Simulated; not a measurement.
One crystal and one scan (energy against volume) at two levels, PBE (plane waves to 420 eV, PAW, scalar-relativistic) and r2SCAN (plane waves to 500 eV, PAW, scalar-relativistic), each from its own relaxed cell and on its own mesh. The cell shown is that of PBE.

ZrSiO₄ (zircon type, space group I4_1/amd)

```
ZrSiO4
1.0
   -3.33873     3.33873     3.01174
    3.33873    -3.33873     3.01174
    3.33873     3.33873    -3.01174
O Si Zr
8 2 2
Direct
  0.13590   0.31966   0.81624
  0.61410   0.93034   0.68376
  0.24658   0.93034   0.31624
  0.50342   0.31966   0.18376
  0.68034   0.86410   0.18376
  0.06966   0.75342   0.68376
  0.06966   0.38590   0.31624
  0.68034   0.49658   0.81624
  0.50000   0.50000   0.00000
  0.25000   0.75000   0.50000
  0.75000   0.25000   0.50000
  0.00000   0.00000   0.00000
```

Equation-of-state scan: isotropic scaling of the cell above, V₀ being its volume. The atoms relax within the cell's symmetry.

E stands for the smeared free energy. ZrSiO4 is run without spin polarisation. ZrSiO4 was relaxed with its symmetry unable to fall. With the shape held, the modulus is that of even scaling; a crystal free to change shape is softer. Percentages come from the unrounded values.

Results of PBE:

| Quantity | Result |
|---|---|
| Lattice constant a (Å) | 6.677 |
| Lattice constant c (Å) | 6.023 |
| Relaxed volume (Å³/atom) | 11.19 |
| Band gap of the relaxed cell, no spin-orbit coupling (eV) | 4.60 |
| Bulk modulus at fixed cell shape B₀ (third-order Birch-Murnaghan fit) (GPa) | 207.5 |
| Pressure derivative B₀′ (fit) | 4.6 |

### Question
What does r2SCAN give for the same quantities?

### Answer
| quantity | r2SCAN | PBE − r2SCAN |
|---|---|---|
| Lattice constant a (Å) | 6.624 | +0.053 (+0.8 %) |
| Lattice constant c (Å) | 5.989 | +0.034 (+0.6 %) |
| Relaxed volume (Å³/atom) | 10.95 | +0.24 (+2.2 %) |
| Band gap of the relaxed cell, no spin-orbit coupling (eV) | 5.25 | -0.65 (-12 %) |
| Bulk modulus at fixed cell shape B₀ (third-order Birch-Murnaghan fit) (GPa) | 228.3 | -20.8 (-9.1 %) |
| Pressure derivative B₀′ (fit) | 4.4 | +0.2 (+4 %) |

PBE gives the higher value for: lattice constant a; lattice constant c; relaxed volume. PBE gives the lower value for: band gap of the relaxed cell, no spin-orbit coupling; bulk modulus at fixed cell shape B₀. Neither level is exact: the differences show how much the result hangs on the functional.

(A scan under strain: stresses follow from slopes of the energy per volume, elastic moduli from its curvatures.)
